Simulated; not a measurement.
Formation energies at 0 K from r²SCAN in a plane-wave PAW code, against the elements in the same set-up, with no fitted corrections:

```csv
phase,ΔH_f (eV/atom)
"GePd2, P-62m (Ge on 2c, Ge on 1b, Pd on 3g, Pd on 3f)",-0.530
"GePd5, C2/m (Pearson symbol mS24)",-0.320
```

Is GePd, Pnma (Ge on 4c, Pd on 4c) stable against these phases and the elements? Estimate its formation energy too.

Its ΔH_f is -0.423 eV/atom. The lowest competing mixture is 0.75 GePd2 + 0.25 Ge (fractions of atoms) at -0.397 eV/atom, so it lies 26 meV/atom below it and is stable within this set. The full set behind this holds at least three quarters of the ordered compounds of these elements in the selection from the Crystallography Open Database that was checked; others could change the result.

Standing as an ambient phase not checked: GePd, Pnma (Ge on 4c, Pd on 4c); GePd2, P-62m (Ge on 2c, Ge on 1b, Pd on 3g, Pd on 3f); GePd5, C2/m (Pearson symbol mS24). All cells were relaxed under the symmetry of their starts (and spin orders); stability against distortions was not tested throughout. Rows with no word on spin ran without spin polarisation. Spin–orbit coupling is left out wherever it is not named.

Potentials: the later of the program's two PAW sets.

Formation energies count from the lowest solids of the elements computed at the same level, not from gases.
